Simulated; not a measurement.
Starting cell, Mg2Ge (anti-fluorite):

```xyz
3
Lattice="0.0000 3.2106 3.2106 3.2106 0.0000 3.2106 3.2106 3.2106 0.0000" Properties=species:S:1:pos:R:3 pbc="T T T"
Ge     0.0000     0.0000     0.0000
Mg     1.6053     1.6053     1.6053
Mg     4.8159     4.8159     4.8159
```

Scan: atom 3 (Mg, nearest neighbour Ge at 2.780 Å; its periodic images, 4.5 Å or more away, move with it) is displaced along Cartesian z, direction (0.000, 0.000, 1.000) in Cartesian axes, by s. The other atoms stay.

Level of theory: PBE (plane waves to 420 eV, PAW, scalar-relativistic). k mesh 7×7×7 (Γ-centred), Fermi-Dirac smearing 0.05 eV. Energies are smeared free energies. As the smearing reaches across the gap at some points, energies and forces of such displacements shift with the k mesh and the smearing. Mg2Ge was relaxed with its symmetry unable to fall. The zero of ΔE is the undisplaced structure.

The scan covers s from -0.560 to 0.560 Å in 11 points.

Question: Is the energy the same for equal positive and negative displacements?

Answer: Even: the same for both signs. With its periodic images moving along, the atom's site symmetry in this cell is -43m.

Question: What is the force constant k = d²E/ds² of this move at s = 0?

Answer: 3.90 eV/Å².

(A displaced cell: forces are minus the slopes of the energy, force constants its curvatures, and phonons follow from these.)
